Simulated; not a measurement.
Al2O3 (space group R-3)

```yaml
crystal:
  lattice:
    - [2.40710, 1.38974, 4.48183]
    - [-2.40710, 1.38974, 4.48183]
    - [0.00000, -2.77948, 4.48183]
  atoms:
    - { symbol: Al, position: [0.00000, 0.00000, 0.00000] }
    - { symbol: Al, position: [0.50000, 0.50000, 0.50000] }
    - { symbol: Al, position: [0.30673, 0.30673, 0.30673] }
    - { symbol: Al, position: [0.69327, 0.69327, 0.69327] }
    - { symbol: O, position: [0.27920, 0.89164, 0.60428] }
    - { symbol: O, position: [0.72080, 0.10836, 0.39572] }
    - { symbol: O, position: [0.89164, 0.60428, 0.27920] }
    - { symbol: O, position: [0.10836, 0.39572, 0.72080] }
    - { symbol: O, position: [0.60428, 0.27920, 0.89164] }
    - { symbol: O, position: [0.39572, 0.72080, 0.10836] }
```

Equation-of-state scan: isotropic scaling of the cell above, V₀ being its volume. The atoms relax within the cell's symmetry.

Calculation: PBEsol (plane waves to 420 eV, PAW, scalar-relativistic). k mesh 8×8×8 (Γ-centred), Fermi-Dirac smearing 0.05 eV. E stands for the smeared free energy. With the shape held, the modulus is that of even scaling; a crystal free to change shape is softer. Al2O3 was relaxed with its symmetry unable to fall. This structure of Al2O3 comes from the Materials Project and wasn't matched to a measured cell, so whether it has been observed is unchecked; the measured ambient cells at hand have space group No. 167. The zero of ΔE is the relaxed starting cell.

```
V (Å³/atom)  ΔE (meV/atom)
-----------  -------------
8.096                 67.3
8.246                 45.3
8.396                 28.2
8.546                 15.4
8.696                  6.6
8.846                  1.6
8.996                  0.0
9.146                  1.5
9.296                  5.9
9.445                 12.9
9.595                 22.4
9.745                 34.1
9.895                 47.8
```

Task: What is the fitted pressure derivative B₀′?

Result: 4.1.

Task: What bulk modulus at fixed cell shape B₀ follows from a third-order Birch-Murnaghan fit?

Result: 200 GPa. Check by three points about V = 8.996 Å³/atom, step 0.150: d²E/dV² ≈ (1.6 − 2·0.0 + 1.5) meV / 0.150² = 0.138 eV/Å⁶, and V·d²E/dV² × 160.2 = 199 GPa.

(A scan under strain: stresses follow from slopes of the energy per volume, elastic moduli from its curvatures.)
